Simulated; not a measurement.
AlIr (CsCl type, space group No. 221) at seven volumes, the unnamed program at the r²SCAN level (PAW), scaled uniformly. One row is withheld.

```tsv
V (Å³/atom)	P (GPa)
12.201	29.19
12.603	17.81
13.005	8.17
13.407	0.00
13.810	?
14.212	-12.82
14.614	-17.81
```

Question: Fit the shown pressures and predict the withheld one.

Answer: P = (3/2)B₀(x^(7/2) − x^(5/2))[1 + (3/4)(B′ − 4)(x − 1)] with x = (V₀/V)^(2/3). Least squares on the six rows gives V₀ = 13.407 Å³/atom, B₀ = 251 GPa, B′ = 4.48. At V = 13.810, x = 0.9804 and P = -6.96 GPa. The run itself gave -6.94 GPa.

Space group Pm-3m (CsCl type). The workflow started from a Materials Project entry (that database holds measured and hypothetical structures alike); the Crystallography Open Database copy checked does not list it. Whether it is the stable phase at ambient conditions was not checked. Symmetry was held in the r²SCAN relaxation; of distortions, only those at the zone centre were tested. The run is not spin-polarised. Spin–orbit coupling is left out wherever it is not named.

Potentials: the later of the program's two PAW sets.
